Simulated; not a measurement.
Consider the following.

AlH3:
```
CELL_PARAMETERS angstrom
      2.17197     1.25399     3.92429
     -2.17197     1.25399     3.92429
      0.00000    -2.50798     3.92429
ATOMIC_POSITIONS crystal
  Al 0.50000 0.50000 0.50000
  Al 0.00000 0.00000 0.00000
  H  0.40264 0.75000 0.09736
  H  0.59736 0.25000 0.90264
  H  0.09736 0.40264 0.75000
  H  0.90264 0.59736 0.25000
  H  0.75000 0.09736 0.40264
  H  0.25000 0.90264 0.59736
```

This is the PBEsol-relaxed structure. Cartesian axes are those of the cell as given.

Problem. All from PBEsol in a plane-wave PAW code, unless another level is named. Predict the band gap.

Solution. 2.36 eV (indirect).

Problem. What about the electron effective mass?

Solution. 0.19, 0.47, 0.47 mₑ (principal values).

Problem. Next, the formation energy from the elements (no fitted shifts)?

Solution. -25 meV/atom.

Problem. Predict the hole effective mass.

Solution. 0.65, 0.77, 4.4 mₑ (principal values).

Problem. Predict the weight of the valence-edge state by species (Voronoi cells).

Solution. H 91 %, Al 9 %.

Problem. And the valence-band maximum?

Solution. off the standard path, at k = (0.115, 0.276, 0.469).

Space group R-3c. The first step of the workflow began from a Materials Project structure, measured or hypothetical; the Crystallography Open Database files this formula in space group No. 167, but the cells were not matched. Its standing as an ambient phase is unchecked. Symmetry was held in the PBEsol relaxation; whether a distortion lowers the energy is not shown. The references are the lowest solids computed at this level, not always the standard phases (solids in place of the gases).

Potentials: the later of the program's two PAW sets.
